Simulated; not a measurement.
CaWO₄, in the lowest among the structures calculated here: I4₁/a, origin choice 1 (No. 88), tI24; a = 5.2234 Å, b = 5.2234 Å, c = 11.2516 Å, α = 90.00°, β = 90.00°, γ = 90.00°; Ca 4b (0.000, 0.000, 0.500); W 4a (0.000, 0.000, 0.000); O 16f (0.242, 0.156, 0.087). The numbers are results of PBEsol (plane waves to 420 eV, PAW, scalar-relativistic), not measurements. Element references, the lowest calculated here: Ca (Fm-3m), W (Im-3m), O (C2/m, ferromagnetic, forced by one molecule a cell; α-O2 is antiferromagnetic); gases are represented by their molecular solids.

Total energies (eV/atom, σ → 0; comparable only within this code, potentials and settings):

```
phase          E (eV/atom)
-------------  -----------
CaWO4 (I4₁/a)    -2383.273
Ca (Fm-3m)       -1793.732
W (Im-3m)       -10256.563
O (C2/m)          -558.291
CaO (Fm-3m)      -1179.052
```

Problem. What is the formation energy of this I4₁/a form of CaWO4 from the elements?

Solution. E_f = -2383.273 − [1 × (-1793.732) + 1 × (-10256.563) + 4 × (-558.291)] / 6 = -2.70 eV/atom (-16.2 eV per formula unit).

Static energies, no anion corrections, no zero-point energy. Values are rounded to 0.01 eV/atom. Spin-orbit coupling is missing from these energies, which matters for elements this heavy. The compounds carry no spin polarisation.
